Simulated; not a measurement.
C:
Space group Fd-3m, origin choice 1 (No. 227); a = b = c = 3.554 Å, α = β = γ = 90.00°

| atom | site | symmetry | x | y | z |
|---|---|---|---|---|---|
| C | 8a | -43m | 0.0000 | 0.0000 | 0.0000 |
(The calculation used a cell of 2 atoms; values per cell refer to that cell.)

Relaxed with PBEsol.

Q: Which orbitals make up the states near the band edges in plane-wave PAW PBEsol?

A: Top 1 eV of the valence band: C 2p 98 %. Bottom 1 eV of the conduction band: C 2p 51 %, C 2s 40 %, outside the projected shells 9 %. Projections are on Löwdin-orthogonalised atomic valence shells; empty p or d shells of many metals are not among them.

Q: Tabulate the density of states.

A: States/eV per cell of 2 atoms, in 0.25 eV bins, energy from the valence-band maximum.

| E (eV) | total | C 2p | C 2s |
|---|---|---|---|
| -7.85 | 0.52 | 0.45 | 0.07 |
| -7.60 | 0.53 | 0.46 | 0.07 |
| -7.35 | 0.55 | 0.48 | 0.07 |
| -7.10 | 0.59 | 0.52 | 0.06 |
| -6.85 | 0.61 | 0.55 | 0.06 |
| -6.60 | 0.69 | 0.63 | 0.06 |
| -6.35 | 0.78 | 0.72 | 0.06 |
| -6.10 | 0.77 | 0.72 | 0.05 |
| -5.85 | 0.76 | 0.71 | 0.05 |
| -5.60 | 0.75 | 0.70 | 0.05 |
| -5.35 | 0.73 | 0.69 | 0.04 |
| -5.10 | 0.72 | 0.68 | 0.04 |
| -4.85 | 0.71 | 0.67 | 0.04 |
| -4.60 | 0.70 | 0.67 | 0.03 |
| -4.35 | 0.68 | 0.65 | 0.03 |
| -4.10 | 0.67 | 0.64 | 0.03 |
| -3.85 | 0.66 | 0.63 | 0.02 |
| -3.60 | 0.65 | 0.63 | 0.02 |
| -3.35 | 0.64 | 0.62 | 0.02 |
| -3.10 | 0.63 | 0.61 | 0.02 |
| -2.85 | 0.56 | 0.54 | 0.01 |
| -2.60 | 0.43 | 0.42 | 0.01 |
| -2.35 | 0.36 | 0.35 | 0.01 |
| -2.10 | 0.31 | 0.30 | 0.01 |
| -1.85 | 0.27 | 0.26 | 0.01 |
| -1.60 | 0.23 | 0.22 | 0.01 |
| -1.35 | 0.20 | 0.19 | 0.00 |
| -1.10 | 0.16 | 0.16 | 0.00 |
| -0.85 | 0.13 | 0.13 | 0.00 |
| -0.60 | 0.10 | 0.10 | 0.00 |
| -0.35 | 0.07 | 0.07 | 0.00 |
| -0.10 | 0.02 | 0.02 | 0.00 |
| 0.15 | 0.00 | 0.00 | 0.00 |
| 0.40 | 0.00 | 0.00 | 0.00 |
| 0.65 | 0.00 | 0.00 | 0.00 |
| 0.90 | 0.00 | 0.00 | 0.00 |
| 1.15 | 0.00 | 0.00 | 0.00 |
| 1.40 | 0.00 | 0.00 | 0.00 |
| 1.65 | 0.00 | 0.00 | 0.00 |
| 1.90 | 0.00 | 0.00 | 0.00 |
| 2.15 | 0.00 | 0.00 | 0.00 |
| 2.40 | 0.00 | 0.00 | 0.00 |
| 2.65 | 0.00 | 0.00 | 0.00 |
| 2.90 | 0.00 | 0.00 | 0.00 |
| 3.15 | 0.00 | 0.00 | 0.00 |
| 3.40 | 0.00 | 0.00 | 0.00 |
| 3.65 | 0.00 | 0.00 | 0.00 |
| 3.90 | 0.00 | 0.00 | 0.00 |
| 4.15 | 0.03 | 0.02 | 0.01 |
| 4.40 | 0.11 | 0.05 | 0.05 |
| 4.65 | 0.17 | 0.09 | 0.07 |
| 4.90 | 0.24 | 0.12 | 0.09 |
| 5.15 | 0.30 | 0.16 | 0.10 |
| 5.40 | 0.35 | 0.20 | 0.11 |
| 5.65 | 0.43 | 0.26 | 0.12 |
| 5.90 | 0.47 | 0.30 | 0.12 |
| 6.15 | 0.51 | 0.32 | 0.12 |
| 6.40 | 0.54 | 0.35 | 0.12 |
| 6.65 | 0.57 | 0.38 | 0.12 |
| 6.90 | 0.61 | 0.41 | 0.12 |
| 7.15 | 0.66 | 0.45 | 0.12 |
| 7.40 | 0.72 | 0.50 | 0.12 |
| 7.65 | 0.80 | 0.57 | 0.12 |
| 7.90 | 0.98 | 0.71 | 0.13 |
| 8.15 | 1.12 | 0.83 | 0.13 |
| 8.40 | 0.86 | 0.62 | 0.11 |
| 8.65 | 0.82 | 0.59 | 0.13 |
| 8.90 | 0.91 | 0.62 | 0.18 |

The cell was relaxed with PBEsol under the symmetry of its start.

Potentials: the earlier of the program's two PAW sets. The files were generated under PBE; for other functionals the program regenerates the frozen cores, and for LDA and PBEsol the local potential too.
